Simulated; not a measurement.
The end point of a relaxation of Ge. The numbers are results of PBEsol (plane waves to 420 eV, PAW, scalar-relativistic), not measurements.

```cif
data_Ge2
_chemical_formula_sum 'Ge2'
_space_group_name_H-M_alt 'P 1'
_space_group_IT_number 1
_cell_length_a 3.88100
_cell_length_b 3.88100
_cell_length_c 3.88100
_cell_angle_alpha 97.484
_cell_angle_beta 97.484
_cell_angle_gamma 137.690
loop_
_space_group_symop_operation_xyz
  'x, y, z'
loop_
_atom_site_label
_atom_site_type_symbol
_atom_site_fract_x
_atom_site_fract_y
_atom_site_fract_z
_atom_site_occupancy
Ge1 Ge 0.00000 0.00000 0.00000 1
Ge2 Ge 0.75000 0.25000 0.50000 1
```

**Question.** Determine the symmetry and give the standard cell with its independent sites.

**Answer.** Space group I4₁/amd, origin choice 1 (No. 141); a = 5.1187 Å, b = 5.1187 Å, c = 2.8012 Å, α = 90.00°, β = 90.00°, γ = 90.00°

```tsv
atom	site	symmetry	x	y	z
Ge	4a	-4m2	0.0000	0.0000	0.0000
```

This is the AFLOW prototype A_tI4_141_a (A5, as in Sn).

**Question.** Give the shortest distances between elements (the closest pairs, up to four, under 3.6 Å).

**Answer.** Ge–Ge 2.65 Å.

```yaml
volume_per_atom: 18.35 Å³
band_gap: zero (metallic)
Density of states at the Fermi level: about 0.40 states/eV/atom (0.05 eV Fermi–Dirac broadening, 19×19×19 k-mesh)
```

No spin polarisation in the result.

The run could not lose the symmetry of its start.

It was reached from a disturbed copy of a P6/mmm (No. 191) cell (AFLOW prototype A_hP1_191_a (A_f, as in Sn)), against which it lies -0.02 eV/atom.

The relaxed structure has the type that Ge is known to take under pressure; here it was relaxed at zero pressure, from a generated start.
